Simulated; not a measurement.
**Two-dimensional Mo$_{2}$Cl$_{2}$N, first-principles data**

Mo2Cl2N:
```xyz
5
Lattice="3.1478 0.0000 0.0000 -1.5739 2.7261 0.0000 0.0000 0.0000 38.0000" Properties=species:S:1:pos:R:3 pbc="T T F"
Cl     0.0000     0.0000    16.0154
Mo     1.5739     0.9087    17.8860
N      0.0000     0.0000    19.0000
Mo     0.0000     1.8174    20.1140
Cl     0.0000     0.0000    21.9846
```
The layer is periodic in x and y and isolated along z.

Method: the unnamed program at the PBE level (PAW). Lattice and atoms are relaxed at this level; other levels are named.

**Structure**

| Item | Result |
|---|---|
| In-plane lattice | a = 3.148 Å |
| Distance between the outermost nuclei | 5.97 Å |

**Electronic structure**

| Quantity | Value |
|---|---|
| Electronic character | metallic |
| Work function | 4.77 eV |
| Gap with spin–orbit coupling | none |

**Phonons**

| Quantity | Result |
|---|---|
| Highest zone-centre frequency | 455 cm⁻¹ |
| Dynamical stability at Γ | no clearly imaginary mode |

Space group P-3m1 (M2XT2 MXene (hcp sites)-type). The layer was typed in or built on a layer type; whether it exists free-standing was not checked. The cell was relaxed with PBE under the symmetry of its start. The workflow began spin-polarised and lost its moments. As this level gives no gap, phonon frequencies hold no LO–TO term and depend on the k-mesh and smearing (Fermi–Dirac, 0.1 eV here). Scalar-relativistic: spin–orbit coupling is off unless named, which matters more the heavier the elements.

Potentials: the later of the program's two PAW sets.
